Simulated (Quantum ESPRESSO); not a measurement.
Field gradients of LaF₃ from PBE PAW (JTH datasets; density from pw.x of a modified build of Quantum ESPRESSO, gradients reconstructed from it by a script). The input of pw.x:

```
&CONTROL
  calculation = 'scf'
  prefix = 'x'
  pseudo_dir = './pseudo'
  outdir = './out'
  tprnfor = .true.
/
&SYSTEM
  ibrav = 0
  nat = 8
  ntyp = 2
  ecutwfc = 60
  ecutrho = 240
  occupations = 'fixed'
  nbnd = 36
/
&ELECTRONS
  conv_thr = 1e-11
/
ATOMIC_SPECIES
La 138.905 La.GGA_PBE-JTH.UPF
F 18.998 F.GGA_PBE-JTH.UPF
CELL_PARAMETERS angstrom
    4.129110621522     0.000000000000     0.000000000000
   -2.064555310761     3.575914693274     0.000000000000
    0.000000000000     0.000000000000     7.399765000000
ATOMIC_POSITIONS crystal
La     0.666667000000     0.333333000000     0.750000000000
La     0.333333666667     0.666666333333     0.250000000000
F      0.333333666667     0.666666333333     0.920030000000
F      0.666667000000     0.333333000000     0.079970000000
F      0.666667000000     0.333333000000     0.420030000000
F      0.333333666667     0.666666333333     0.579970000000
F      0.000000333333    -0.000000333333     0.250000000000
F      0.000000333333    -0.000000333333     0.750000000000
K_POINTS automatic
6 6 3 0 0 0
```
The cell was made here from a computed Materials Project entry: strained by +1 % along the unique axis and by -0.5 % across it, atoms relaxed (PBE without dispersion, pw.x of Quantum ESPRESSO, symmetry kept). The parent is LaF3 in P6₃/mmc; whether this form has been observed was not checked. Stability against distortions was not tested. The run has no spin polarisation.

Vzz is the sum of three terms, each taken along its main axis: the smooth valence density, the ions (nucleus and frozen core) with the augmentation charges of all other spheres, and the all-electron minus smooth density in the atom's own sphere. The split hangs on the datasets.  Cores are frozen. Against all-electron runs on small test molecules, this scheme's |Vzz| missed by −6 to +4 % (−29 % in KF) on F.

```json
[
 {"site": "F1 (atoms 3, 4, 5, 6)", "smooth valence density": "-0.147", "ions and other spheres": "0.165", "own sphere": "(withheld)", "Vzz (a.u.)": "(withheld)"},
 {"site": "F2 (atoms 7, 8)", "smooth valence density": "0.325", "ions and other spheres": "-0.380", "own sphere": "(withheld)", "Vzz (a.u.)": "(withheld)"}
]
```

Q: Complete the blanks.

A: 
- F1 (atoms 3, 4, 5, 6), own sphere: 0.052
- F1 (atoms 3, 4, 5, 6), Vzz (a.u.): 0.070
- F2 (atoms 7, 8), own sphere: -0.194
- F2 (atoms 7, 8), Vzz (a.u.): -0.248
